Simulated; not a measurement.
Mo2ZrC2O2:
```xyz
7
Lattice="3.0235 0.0000 0.0000 -1.5117 2.6184 0.0000 0.0000 0.0000 42.0000" Properties=species:S:1:pos:R:3 pbc="T T F"
O      1.5117     0.8728    17.1059
Mo     0.0000     1.7456    18.2842
C      1.5117     0.8728    19.5410
Zr     0.0000     0.0000    21.0000
C      0.0000     1.7456    22.4590
Mo     1.5117     0.8728    23.7158
O      0.0000     1.7456    24.8941
```
Free-standing layer in the xy plane with vacuum along z and no interaction between images.

In-plane strain on the PBE-relaxed layer, atoms relaxed; plane-wave PAW PBE. Strained cells keep their symmetry and size, so buckling under compression is not allowed; words on stability below refer to the unstrained layer.

```json
[
 {"strain x / y (%)": "-2 / -2", "ΔE (meV/atom)": "17.6", "tension xx (N/m)": "-13.00", "tension yy (N/m)": "-13.00", "thickness (Å)": "7.88", "work function (eV)": "6.67"},
 {"strain x / y (%)": "-1 / 0", "ΔE (meV/atom)": "…", "tension xx (N/m)": "…", "tension yy (N/m)": "…", "thickness (Å)": "…"},
 {"strain x / y (%)": "0 / 0", "ΔE (meV/atom)": "0.0", "tension xx (N/m)": "0.00", "tension yy (N/m)": "0.00", "thickness (Å)": "7.79", "work function (eV)": "6.58"},
 {"strain x / y (%)": "1 / 0", "ΔE (meV/atom)": "…", "tension xx (N/m)": "…", "tension yy (N/m)": "…", "thickness (Å)": "…"},
 {"strain x / y (%)": "2 / 2", "ΔE (meV/atom)": "16.2", "tension xx (N/m)": "11.03", "tension yy (N/m)": "11.03", "thickness (Å)": "7.71", "work function (eV)": "6.49"},
 {"strain x / y (%)": "4 / 4", "ΔE (meV/atom)": "62.2", "tension xx (N/m)": "20.30", "tension yy (N/m)": "20.30", "thickness (Å)": "7.63", "work function (eV)": "6.42"}
]
```

Problem. Fill in the missing entries.

Solution. 
- -1 / 0, ΔE (meV/atom): 1.6
- -1 / 0, tension xx (N/m): -4.61
- -1 / 0, tension yy (N/m): -1.55
- -1 / 0, thickness (Å): 7.81
- 1 / 0, ΔE (meV/atom): 1.5
- 1 / 0, tension xx (N/m): 4.32
- 1 / 0, tension yy (N/m): 1.50
- 1 / 0, thickness (Å): 7.77

Space group P-3m1 (ordered double-metal MXene-type). The layer was typed in or built on a layer type; whether it exists free-standing was not checked. The cell was relaxed with PBE under the symmetry of its start; whether a distortion lowers the energy is not shown. No spin polarisation was allowed. No Hubbard U is applied.

Potentials: the later of the program's two PAW sets.
